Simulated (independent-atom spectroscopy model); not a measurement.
Simulated ion backscattering from a thin film (Rutherford cross sections with L'Ecuyer screening, mean atomic weights, no energy loss or resonances); ideal resolution, and atoms about as light as the ion give no peak. Conditions: 0.2 MeV ¹H ions, scattering angle 170°.

**Question.** Which composition gives this spectrum?

| energy (keV) | relative intensity |
| --- | --- |
| 168.1 | 6.3 |
| 193.2 | 80.2 |
| 196.0 | 100.0 |

In this model the signal per atom, relative to the largest, is 0.0209 for the peak at 168.1, 0.401 for the peak at 193.2, 1.00 for the peak at 196.0.

A. NaIn₂Au
B. Na₃In₂Au
C. Na₂In₃Au
D. Na₂In₂Au

**Answer.** B. Assignments: 168.1 Na, 193.2 In, 196.0 Au. Intensity over signal per atom gives Na 6.3/0.0209 ≈ 300, In 80.2/0.401 ≈ 200, Au 100.0/1.00 ≈ 100, in the ratio 3 : 2 : 1.
